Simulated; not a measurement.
The elements of this relaxed trial crystal are hidden behind letters.

```
lattice vectors (Å)
   5.3190    3.0709    3.1209
  -5.3190    3.0709    3.1209
   0.0000   -6.1419    3.1209
fractional positions
X 0.0421 0.6505 0.4878
X 0.6505 0.4878 0.0421
X 0.4878 0.0421 0.6505
X 0.1505 0.5421 0.9878
X 0.5421 0.9878 0.1505
X 0.9878 0.1505 0.5421
Z 0.5410 0.5410 0.5410
Z 0.0410 0.0410 0.0410
Q 0.7842 0.4414 0.6930
Q 0.6930 0.7842 0.4414
Q 0.4414 0.6930 0.7842
Q 0.2842 0.1930 0.9414
Q 0.9414 0.2842 0.1930
Q 0.1930 0.9414 0.2842
```

Level of theory: DFT PBE, scalar-relativistic, plane waves, PAW. The final run on the 14-atom cell used 420 eV, a Γ-centred 6×6×6 mesh, 0.02 eV smearing and no spin polarisation.

```
Space group                               : R3c (No. 161)
Conventional cell                         : a = 10.638 Å, c = 9.363 Å
Volume per atom                           : 21.85 Å³
Density                                   : 4.06 g/cm³
Formation energy                          : −1.332 eV/atom
Gap on the 6×6×6 mesh of the 14-atom cell : 3.12 eV
```

Energies are uncorrected and count from the elements' standard states at the same level.

Question: X is an s-block element of period 4, Z is a p-block element of period 6 and Q is a p-block element of period 2. Which elements are they?

Answer: X = K, Z = Bi, Q = O, so the formula is K3BiO3. Density times volume gives a mean mass of 4.06 × 21.85/1.6605 = 53.4 u per atom, and this set has 53.5 u. K is surrounded by 4 O at 2.72–2.83 Å, 1 O at 3.02 Å, 6 K at 3.49–3.63 Å and 2 Bi at 3.49–3.62 Å; Bi is surrounded by 3 O at 2.10 Å and 6 K at 3.49–3.62 Å; O is surrounded by 1 Bi at 2.10 Å, 4 K at 2.72–2.83 Å and 1 K at 3.02 Å.

These runs have no spin–orbit coupling, which can matter for Bi. Kohn–Sham gaps at this level usually fall short of measured ones. The missing spin–orbit coupling can work the other way here. A later test with randomly moved atoms came back to the same energy, though modes that don't fit the test's cell weren't probed.

Of two of the runs behind this (PBE cell relaxation; inputs of 14 atoms), the shorter needed 41 s of wall time and the longer 8.8 min, on one thread of Intel Xeon Platinum 8259CL (Skylake/Cascade Lake). Launch command: `dft run input.yaml --threads 1 --pin off --max-ram 2560MiB --backend cpu --events-out ev --progress --plain --runs-dir out`. The hosts were shared, so the times are rough. The program was a development build.
